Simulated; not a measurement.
SnTe:
```
SnTe
1.0
    0.00000     3.18192     3.18192
    3.18192     0.00000     3.18192
    3.18192     3.18192     0.00000
Sn Te
1 1
Direct
  0.50000   0.50000   0.50000
  0.00000   0.00000   0.00000
```

Relaxed with HSE06. Special points in fractions of this cell's reciprocal vectors: Γ (0.000, 0.000, 0.000); X (0.500, 0.000, 0.500); U (0.625, 0.250, 0.625); K (0.375, 0.375, 0.750); L (0.500, 0.500, 0.500); W (0.500, 0.250, 0.750).

Task: List the band energies nearest the valence-band maximum at these points for plane-wave PAW HSE06.

Result: In eV from the valence-band maximum; about four levels below and three above (degenerate sets whole), none deeper than 8.9 eV; points with the same levels are listed once.

```tsv
k	below	above
Γ	-5.18 -2.47 -2.47 -2.47	3.78 3.78 3.78
X	-7.15 -6.15 -4.18 -4.18	2.51 5.41 5.41
U	-8.20 -5.72 -3.63 -3.01	3.35 3.42 4.62
L	-2.13 -2.13 0.00	0.23 0.56 0.56
W	-8.15 -5.34 -5.34 -1.05	1.08 5.06 5.06
```

Space group Fm-3m (rock salt). The HSE06 relaxation kept the symmetry of its start. Before it, a PBEsol relaxation from a tenorite-type start had led to rock salt; over both relaxations the volume per atom moved by -29 %. The hybrid was solved on a coarse mesh, the path and, where they were found, the r²SCAN edge points; its band edges are the extreme levels among these. Spin–orbit coupling is left out wherever it is not named.

Potentials: the later of the program's two PAW sets.
